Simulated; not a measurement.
Given:

Rb2NbF6:
```cif
data_F6NbRb2
_chemical_formula_sum 'Rb2 Nb1 F6'
_space_group_name_H-M_alt 'P 1'
_space_group_IT_number 1
_cell_length_a 6.15485
_cell_length_b 6.15485
_cell_length_c 4.61368
_cell_angle_alpha 90.000
_cell_angle_beta 90.000
_cell_angle_gamma 120.000
loop_
_space_group_symop_operation_xyz
  'x, y, z'
loop_
_atom_site_label
_atom_site_type_symbol
_atom_site_fract_x
_atom_site_fract_y
_atom_site_fract_z
_atom_site_occupancy
Rb1 Rb 0.33333 0.66667 0.70312 1
Rb2 Rb 0.66667 0.33333 0.29688 1
Nb1 Nb 0.00000 0.00000 0.00000 1
F1 F 0.83968 0.16032 0.78058 1
F2 F 0.16032 0.83968 0.21942 1
F3 F 0.83968 0.67936 0.78058 1
F4 F 0.16032 0.32064 0.21942 1
F5 F 0.32064 0.16032 0.78058 1
F6 F 0.67936 0.83968 0.21942 1
```
The run is spin-polarised.

This is the r²SCAN-relaxed structure.

Question: All from the unnamed program at the r²SCAN level (PAW), unless another level is named. Predict the Bader charges.

Answer: Rb +0.92, Nb +2.70, F -0.76 e.

Space group P-3m1. The first step of the workflow began from a Materials Project structure, measured or hypothetical; the Crystallography Open Database files this formula in space group No. 164, but the cells were not matched. Its standing as an ambient phase is unchecked. The r²SCAN relaxation kept the symmetry of its start; its stability against distortions is not shown here. Spin order of the final state: ferromagnetic, chosen from 4 collinear starts compared on coarse meshes (ties went to the first, and starts can fall back to one state), not a proven ground state. Other orbital occupations within this spin state were not tried. No Hubbard U is applied.

Potentials: the later of the program's two PAW sets.
